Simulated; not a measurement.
Cs₂TcF₆ in space group P-3m1 (No. 164; Cs on 2d, Tc on 1a, F on 6i) at seven volumes, r²SCAN (plane waves, PAW), shape and atoms relaxed at each. One row is withheld.

```tsv
V (Å³/atom)	P (GPa)	gap on the k-mesh (eV)
17.130	?	?
17.695	1.88	2.81
18.259	0.85	2.82
18.824	0.00	2.83
19.389	-0.66	2.84
19.954	-1.13	2.85
20.518	-1.52	2.86
```

**Question.** Fit the shown pressures and predict the withheld one.

**Answer.** P = (3/2)B₀(x^(7/2) − x^(5/2))[1 + (3/4)(B′ − 4)(x − 1)] with x = (V₀/V)^(2/3). Least squares on the six rows gives V₀ = 18.827 Å³/atom, B₀ = 24.3 GPa, B′ = 7.31. At V = 17.130, x = 1.0650 and P = 3.22 GPa. The run itself gave 3.21 GPa.

**Question.** Do the same for the gap.

**Answer.** A parabola in y = ln(V/V₀) gives E_g = 2.83 + (0.3)y + (0)y² eV; at y = -0.0945 that is 2.80 eV. The run gave 2.79 eV.

The first step of the workflow began from a Materials Project structure, measured or hypothetical; the Crystallography Open Database files this formula in space group No. 164, but the cells were not matched. Whether it is the stable phase at ambient conditions was not checked. The cell was relaxed with r²SCAN under the symmetry of its start; its stability against distortions is not shown here. Spin order of the final state: ferromagnetic, chosen from 5 collinear starts compared on coarse meshes (ties went to the first, and starts can fall back to one state), not a proven ground state. Other orbital occupations within this spin state were not tried. No Hubbard U is applied. Spin–orbit coupling is left out wherever it is not named.

Potentials: the later of the program's two PAW sets.
